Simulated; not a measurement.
Relaxing FeB2

All numbers below come from DFT r2SCAN, scalar-relativistic, plane waves, PAW. Run with 500 eV cutoff, 18×18×14 k-mesh, Gaussian smearing of 0.10 eV, collinear spin.

What was changed: relaxed at 25 GPa.

With moments and this functional the run may sit in a state above the lowest one.

Other phases may be more stable at this pressure.

Command:

```bash
dft run input.yaml --threads 1 --pin off --max-ram 2560MiB --backend cpu --events-out ev --progress --plain --runs-dir out
```

Input:

```yaml
crystal:
  lattice:
    - [2.8918776224, 0.0, 0.0]
    - [-1.4459388112, 2.5044394857, 0.0]
    - [0.0, 0.0, 3.015026703]
  atoms:
    - { symbol: Fe, position: [0.0, 0.0, 0.0], spin: 3.18 }
    - { symbol: B, position: [0.3333333333, 0.6666666667, 0.5] }
    - { symbol: B, position: [0.6666666667, 0.3333333333, 0.5] }
basis:
  ecutwfc: 500
kpoints:
  mp_grid: { grid: [18, 18, 14] }
hamiltonian:
  xc: r2scan
scf:
  occupations: { method: gaussian, width: 0.1 }
output:
  forces: true
  stress: true
  eigenvalues: true
  populations: true
  write_density: true
  write_potential: true
  elf: true
  volumetric_format: npy
magnetization:
  spin_polarized: true
relax:
  adjacent_minimum: "off"
  f_tol: 0.008
  max_steps: 50
  cell: { stress_tol: 0.08, p_target: 25.0 }
```

F is the free energy. Steps run on the plane waves of an earlier cell, but the last one, and at times one on the way, on a freshly chosen basis, so a repeated geometry can differ a little in energy. The relaxation lowers the enthalpy F + PV at the target pressure, so F itself can rise.

Steps:

```csv
step,F − F(1) (eV),largest force component (eV/Å),V (Å³/atom),P (GPa)
1,0.0000,0.000,7.279,25.84
2,-0.0066,0.000,7.276,24.33
3,0.0395,0.000,7.167,25.65
4,0.0281,0.000,7.192,24.85
5,0.0293,0.000,7.189,25.01
6,0.0295,0.000,7.189,25.00
```

Relaxed structure:

```yaml
crystal:
  lattice:
    - [2.91394, 0.00000, 0.00000]
    - [-1.45697, 2.52355, 0.00000]
    - [0.00000, 0.00000, 2.93286]
  atoms:
    - { symbol: Fe, position: [0.00000, 0.00000, 0.00000] }
    - { symbol: B, position: [0.33333, 0.66667, 0.50000] }
    - { symbol: B, position: [0.66667, 0.33333, 0.50000] }
```

Symmetry: P6/mmm, No. 191, hexagonal system. The conventional cell has a = 2.914 Å, b = 2.914 Å, c = 2.933 Å, α = 90.00°, β = 90.00°, γ = 120.00°. Fe (site symmetry 6/mmm) has 12 B at 2.23 Å as nearest neighbours. B (site symmetry -6m2) is surrounded by 3 B at 1.68 Å.

The run converged. It took 3.3 min on 1 thread of Arm Neoverse V2, with other jobs on the host, peak memory 0.57 GiB.